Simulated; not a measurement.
Phonons of a relaxed structure of PbSe by density-functional perturbation theory (low response-accuracy setting, no LO–TO term) at Γ and zone-boundary points with q components 0 or ½ of the primitive reciprocal vectors. The numbers are results of r2SCAN (plane waves to 500 eV, PAW, scalar-relativistic), not measurements. Γ-centred k-mesh 10×10×10, Fermi–Dirac smearing 0.05 eV. The values are rounded to 5 cm⁻¹; in metals and narrow-gap cells they move by 10 % and more with mesh and smearing.

```
PbSe
1.0
    0.00000     3.08852     3.08852
    3.08852     0.00000     3.08852
    3.08852     3.08852     0.00000
Pb Se
1 1
Direct
  0.50000   0.50000   0.50000
  0.00000   0.00000   0.00000
```

Space group Fm-3m (No. 225), rock salt type.

| q | wavenumbers (cm⁻¹; i marks imaginary) |
|---|---|
| Γ | 0 (×3), 30 (×3) |
| L (½, 0, 0) | 50 (×2), 100, 120 (×2), 145 |
| X (½, ½, 0) | 35 (×2), 45, 65 (×2), 75 |

Question: What do these wavenumbers say about the structure?

Answer: No instability shows at these points (nothing beyond 15i cm⁻¹, the threshold used here). Other wavevectors were not sampled, so this does not prove stability.

No spin polarisation in the result.
